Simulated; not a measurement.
GaAs (zinc blende, F-43m) under volume change, LDA (plane waves, PAW), scaled uniformly.

```csv
V (Å³/atom),E − E(relaxed) (meV/atom),P (GPa),gap on the k-mesh (eV)
20.006,49.3,8.72,1.09
20.666,[?],[?],[?]
21.325,4.9,2.43,0.72
21.985,0.0,0.00,0.49
22.644,[?],[?],[?]
23.304,16.5,-3.79,0.06
23.963,35.0,-5.18,0.00
```

Q: What belongs in the gaps?

A: 
- 22.644, E − E(relaxed) (meV/atom): 4.4
- 22.644, P (GPa): -2.05
- 22.644, gap on the k-mesh (eV): 0.27
- 20.666, E − E(relaxed) (meV/atom): 20.6
- 20.666, P (GPa): 5.31
- 20.666, gap on the k-mesh (eV): 0.97

Q: What does a third-order Birch–Murnaghan fit give for V₀, B₀ and B′?

A: V₀ = 21.98 Å³/atom, B₀ = 74.0 GPa, B′ = 4.7.

The cell was relaxed with LDA under the symmetry of its start; phonons on a q-mesh show no instability. Spin–orbit coupling is left out wherever it is not named.

Potentials: the later of the program's two PAW sets.
